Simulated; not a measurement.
**TaN₄Si₂ as a free-standing sheet: computed properties**

TaN4Si2:
```
CELL_PARAMETERS angstrom
      2.94556     0.00000     0.00000
     -1.47278     2.55093     0.00000
      0.00000     0.00000    40.00000
ATOMIC_POSITIONS crystal
  N  0.33333 0.66667 0.41327
  Si 0.66667 0.33333 0.42525
  N  0.66667 0.33333 0.46867
  Ta 0.00000 0.00000 0.50000
  N  0.66667 0.33333 0.53133
  Si 0.66667 0.33333 0.57475
  N  0.33333 0.66667 0.58673
```
The run is spin-polarised; directions of the spins, atom by atom: 0 0 0 ↑ 0 0 0.
Free-standing layer in the xy plane with vacuum along z and no interaction between images.

Method: DFT-r²SCAN+D4 with PAW potentials. Lattice and atoms are relaxed at this level; other levels are named.

Structure:

```
Quantity                                    Result
-------------------------------------  -----------
In-plane lattice                       a = 2.946 Å
Distance between the outermost nuclei       6.94 Å
```

Electronic structure:

```
Property                Result
--------------------  --------
Electronic character  metallic
Work function          5.20 eV
```

Magnetism:

```
Item                      Result
--------------  ----------------
Magnetic order     ferromagnetic
Net moment      0.13 μB per atom
```

Charges:

```
Property                                        Value
-------------  --------------------------------------
Bader charges  N -2.36 to -1.89, Si +3.16, Ta +2.18 e
```

Space group P-6m2 (MA2Z4 (prismatic core, outer Z over the empty site)-type). The layer was typed in or built on a layer type; whether it exists free-standing was not checked. The cell was relaxed with r²SCAN+D4 under the symmetry of its start; its stability against distortions is not shown here. Spin order of the final state: ferromagnetic, the only order run, not a proven ground state. The cell computed holds one magnetic atom, so no antiferromagnetic order was within reach. Other orbital occupations within this spin state were not tried. No Hubbard U is applied. Spin–orbit coupling is left out wherever it is not named.

Potentials: the later of the program's two PAW sets.
